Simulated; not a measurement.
The computed numbers are results of PBEsol, scalar-relativistic (collinear spin) in a plane-wave PAW code at 600 eV, 8×8×8 k-mesh, Gaussian smearing of 0.05 eV. The datasets are the program's generated set soft_2.

A compound XMnGe has these computed properties.

```json
{"Space group": "P-6m2 (No. 187)", "Conventional cell": "a = 4.376 Å, b = 4.376 Å, c = 4.427 Å, α = 90.00°, β = 90.00°, γ = 120.00°", "Volume": "24.48 Å³/atom", "Band gap": "zero (metallic)", "Density of states at the Fermi level": "about 0.5 states/(eV·atom)", "Magnetic state": "ferromagnetic (the only order tried)", "Site spin moments": "Mn 3.51 μB", "Spin moment of the cell": "3.88 μB", "f electrons (orthogonalised atomic orbitals)": "X 0.45", "Formation energy from the elements (0 K, uncorrected)": "-0.25 eV/atom"}
```

Sites: X on 1a, Mn on 1f, Ge on 1d.

Question: Which element is X?
A. Th
B. Pa
C. Fr
D. Ac

Answer: D. X is Ac, so the compound is AcMnGe.

The structure was built from a prototype; whether the compound forms in it isn't claimed.

For elements this heavy, spin–orbit coupling would shift levels and gaps; it isn't included here. The run wasn't fully tested for a lower electronic state. Site moments are of spin, integrated over atomic spheres. Only parallel moments were tried, so the real magnetic order may be another.

The run behind this (3 atoms in its input, 2 SCF iterations) took 1.9 min on 4 threads of Arm Neoverse N1, with a peak memory of 1.3 GiB. The command was `dft run input.yaml --threads 4 --pin off --max-ram 4096MiB --backend cpu --events-out ev --progress --plain --runs-dir out`. The host was shared, and the program was a development build.
